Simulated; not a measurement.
SrMoO₄:
Space group I4₁/a, origin choice 1 (No. 88); a = b = 5.4633 Å, c = 12.1927 Å, α = β = γ = 90.00°

```csv
atom,site,symmetry,x,y,z
Sr,4a,-4..,0.0000,0.0000,0.0000
Mo,4b,-4..,0.0000,0.0000,0.5000
O,16f,1,0.2621,0.1335,0.1695
```
(The calculation used a cell of 12 atoms; values per cell refer to that cell.)

Relaxed at zero pressure with the unnamed program at the PBE level (PAW).

The volume is raised by 9 % and shape and atoms relax at that volume. What pressure results, and how do the axes share the change?

-4.4 GPa; a 2.6 %, b 2.6 %, c 3.5 %; the energy rises by 20 meV/atom.

The gap sampled on the k-mesh is 3.72 eV before. And after?

3.75 eV.

Give the new structure.


Space group I4₁/a, origin choice 1 (No. 88); a = 5.606 Å, b = 5.606 Å, c = 12.624 Å, α = 90.00°, β = 90.00°, γ = 90.00°

```json
[
 {"atom": "Sr", "site": "4a", "symmetry": "-4..", "x": "0.0000", "y": "0.0000", "z": "0.0000"},
 {"atom": "Mo", "site": "4b", "symmetry": "-4..", "x": "0.0000", "y": "0.0000", "z": "0.5000"},
 {"atom": "O", "site": "16f", "symmetry": "1", "x": "0.2637", "y": "0.1242", "z": "0.1721"}
]
```

The phase is kept; no other phase was compared at this pressure.

Space group I4_1/a. The workflow started from an entry of the Crystallography Open Database (COD, 298 K). Whether it is the stable phase at ambient conditions was not checked. The cell was relaxed with PBE under the symmetry of its start; its stability against distortions is not shown here. The run is not spin-polarised. No Hubbard U is applied. Spin–orbit coupling is left out wherever it is not named.

Potentials: the later of the program's two PAW sets.
